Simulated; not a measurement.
Input:

Input:
```yaml
crystal:
  lattice:
    - [-2.7967321821, 2.7967321821, 4.974467025]
    - [2.7967321821, -2.7967321821, 4.974467025]
    - [2.7967321821, 2.7967321821, -4.974467025]
  atoms:
    - { symbol: Zn, position: [0.75, 0.25, 0.5] }
    - { symbol: Zn, position: [0.0, 0.0, 0.0] }
    - { symbol: Cl, position: [0.1034031704, 0.125, 0.4784031704] }
    - { symbol: Cl, position: [0.875, 0.3534031704, 0.9784031704] }
    - { symbol: Cl, position: [0.6465968296, 0.625, 0.5215968296] }
    - { symbol: Cl, position: [0.375, 0.8965968296, 0.0215968296] }
kpoints:
  mp_grid: { grid: [7, 7, 7] }
hamiltonian:
  xc: pbesol
  pseudopotentials: { kind: paw }
scf:
  occupations: { method: fixed }
dielectric: {}
```

Output (shortened):

```
Pseudopotential: Zn, paw, valence charge 12
Pseudopotential: Cl, paw, valence charge 7
Functional definition: PBEsol
Crystal: 6 atoms, lattice volume = 155.635 Å³
Basis set: ecut = 420 eV, 3033 PW (Γ), exchange–correlation on 96×96×96 points (8 copies of the dense FFT grid, shifted against one another)
Bands: 32, of which v1, the nominal top of the filled ones, is band 26 counted from 1 (25 counted from 0)
Symmetry: 8 space group operations
k-points: 172 of 343 (irreducible under 1 space group operation, time reversal used)
SCF iter   1: F=—  HF=-10811.779348 eV  |F-HF|=—  |Δ(HF+E_count)|=         —  Δρ=4.11e-3  dr2=3.05e-2  ethr=1.77e-3  ⟨swp⟩=5.3  Hψ=21750  notcnv=0  defer=623
preconditioner: auto → Resta (q_TF=auto, 2.273 Å⁻¹)
SCF iter   2: F=—  HF=-10811.770641 eV  |F-HF|=—  |Δ(HF+E_count)|=   8.71e-3  Δρ=1.48e-3  dr2=5.07e-3  ethr=5.87e-5  ⟨swp⟩=2.7  Hψ=11430  notcnv=0  defer=688
SCF iter   3: F=—  HF=-10811.769865 eV  |F-HF|=—  |Δ(HF+E_count)|=   7.77e-4  Δρ=9.63e-4  dr2=8.56e-4  ethr=9.76e-6  ⟨swp⟩=2.0  Hψ=9405  notcnv=0  defer=688
SCF iter   4: F=—  HF=-10811.769564 eV  |F-HF|=—  |Δ(HF+E_count)|=   3.01e-4  Δρ=2.87e-4  dr2=9.93e-5  ethr=1.65e-6  ⟨swp⟩=2.0  Hψ=9365  notcnv=0  defer=688
SCF iter   5: F=—  HF=-10811.769631 eV  |F-HF|=—  |Δ(HF+E_count)|=   6.73e-5  Δρ=5.52e-5  dr2=9.11e-6  ethr=1.91e-7  ⟨swp⟩=3.0  Hψ=10887  notcnv=0  defer=530
SCF iter   6: F=—  HF=-10811.769638 eV  |F-HF|=—  |Δ(HF+E_count)|=   6.59e-6  Δρ=2.34e-5  dr2=7.13e-7  ethr=1.75e-8  ⟨swp⟩=2.0  Hψ=9510  notcnv=0  defer=326
SCF iter   7: F=—  HF=-10811.769723 eV  |F-HF|=—  |Δ(HF+E_count)|=   8.51e-5  Δρ=4.77e-6  dr2=4.93e-8  ethr=1.37e-9  ⟨swp⟩=2.0  Hψ=9043  notcnv=0  defer=283
SCF iter   8: F=—  HF=-10811.769723 eV  |F-HF|=—  |Δ(HF+E_count)|=   5.62e-8  Δρ=1.16e-6  dr2=2.68e-9  ethr=9.49e-11  ⟨swp⟩=2.2  Hψ=8946  notcnv=0  defer=284
SCF iter  10: F=-10811.769723 eV  HF=-10811.769723 eV  |F-HF|=1.82e-11  |Δ(HF+E_count)|=  2.16e-10  Δρ=6.92e-8  dr2=1.01e-11  ethr=1.00e-12  ⟨swp⟩=9.2  Hψ=19198  notcnv=0
SCF 1 converged in 10 iterations: F = -10811.769723 eV  dr2 = 1.01e-11
NSCF: frozen V_eff on 11 k-points
DFPT response loops at Γ: preconditioner auto → none (the input reference at scf.mixing.eps_inf says where Resta's filter doesn't serve); β = 0.50 …
SCF converged after 10 iterations
Free energy (F): -10811.769723 eV
Harris-Foulkes:  -10811.769723 eV  (|F-HF|=1.82e-11)
Internal energy: -10811.769723 eV  (E = F + TS)
E sigma→0 (E₀):  -10811.769723 eV
Fermi energy:    1.092188 eV
--- Per-component energies (eV) ---
  E_band       = -186.912015
  E_kinetic    = 903.583338
  E_local      = -5793.372007  (includes V_loc(G=0)·N_el)
  E_nonlocal   = 1353.185046
  E_hartree    = 2363.358286
  E_xc         = -691.807487
  E_vxc        = -586.018135  (∫ρ·V_xc dr)
  E_paw        = -6154.701634  (= ΣΔE_a)
  E_vpaw       = -791.006278  (= ΣTr[D̂ρ^β])
  E_aug_tail   = -0.000369  (compensation charges beyond the density's cutoff)
  E_ewald      = -2793.923334
  E_core_change = 1.908438  (= ΣΔE_core)
  E_smearing   =  0.000000  (= −TS)
  E_closure    = 0.000000  (closes the sum)
  Σ components = -10811.769723   (vs F -10811.769723, Δ=0.00e0)
  [band-id]    e_kinetic+e_local+e_nonlocal+2·e_hartree+e_vxc+e_vpaw+e_augmentation_tail = -186.911833   (vs E_band -186.912015, Δ=1.82e-4)
--- Band table (eV; the first three rows and the last of 172) ---
  k-point 0: bands = ["-12.8607", "-12.2087", "-12.2087", "-12.1208", "-4.2450", "-4.0898", "-4.0898", "-3.9676", "-3.8314", "-3.6838", "-3.5978", "-3.5978", "-3.5957", "-3.5234", "-3.2404", "-1.5747", "-1.2897", "-1.2897", "-0.7869", "-0.6690", "-0.1111", …
  k-point 1: bands = ["-12.8129", "-12.2361", "-12.2247", "-12.1312", "-4.2372", "-4.0969", "-4.0946", "-3.9596", "-3.8209", "-3.7040", "-3.6411", "-3.6125", "-3.5708", "-3.5314", "-3.1786", "-1.9344", "-1.2781", "-1.0481", "-0.7575", "-0.5853", "-0.0304", …
  k-point 2: bands = ["-12.6858", "-12.3019", "-12.2570", "-12.1713", "-4.2151", "-4.1169", "-4.0960", "-3.9580", "-3.7974", "-3.7377", "-3.6817", "-3.6326", "-3.5792", "-3.5501", "-3.0590", "-2.3790", "-1.1473", "-0.9503", "-0.8866", "-0.2270", "0.1855", …
  k-point 171: bands = ["-12.6630", "-12.3114", "-12.2581", "-12.1864", "-4.2128", "-4.1173", "-4.0909", "-3.9856", "-3.8086", "-3.7601", "-3.7037", "-3.6329", "-3.5671", "-3.5484", "-3.0020", "-2.3367", "-1.3149", "-0.9311", "-0.6329", "-0.2444", "0.0731", …
--- Dielectric response (ions clamped): 2 representative field directions + reference, on 172 of 343 k-points (Σ response iterations 17) ---
  ε∞ (high-frequency dielectric tensor):
        2.951480     0.000000     0.000000
        0.000000     2.951480     0.000000
        0.000000     0.000000     3.060484
  Born effective charges Z* (e; rows j = field, columns β = displacement):
    site 0:
         1.86806   -0.32225    0.00000
         0.32225    1.86806    0.00000
         0.00000    0.00000    2.08427
    site 1:
         1.86806    0.32225    0.00000
        -0.32225    1.86806    0.00000
         0.00000    0.00000    2.08427
    site 2:
        -1.12512    0.00000    0.56207
         0.00000   -0.74294    0.00000
         0.57865    0.00000   -1.04214
    site 3:
        -0.74294    0.00000    0.00000
         0.00000   -1.12512    0.56207
         0.00000    0.57865   -1.04214
    site 4:
        -1.12512    0.00000   -0.56207
         0.00000   -0.74294    0.00000
        -0.57865    0.00000   -1.04214
    site 5:
        -0.74294    0.00000    0.00000
         0.00000   -1.12512   -0.56207
         0.00000   -0.57865   -1.04214
  Z* charge neutrality: 2.070e-5 e pre-enforcement
  k-mesh period / interband length: 39.2 Å / 1.38 Å = 28.33 at k = (0.0000, 0.0000, 0.0000), direct gap 4.064 eV — 14 or more, which is no proof of convergence
```

Cost: about 11 core-minutes (a rough figure) on shared cores.

Space group I-42d. Its axis ratio c/a = 1.78 departs by over 6 % from that of the usual cell of this phase: another minimum, or an error of the functional. The cell was relaxed with PBEsol under the symmetry of its start; whether a distortion lowers the energy is not shown.

Potentials: the later of the program's two PAW sets.

The program is a plane-wave DFT code.
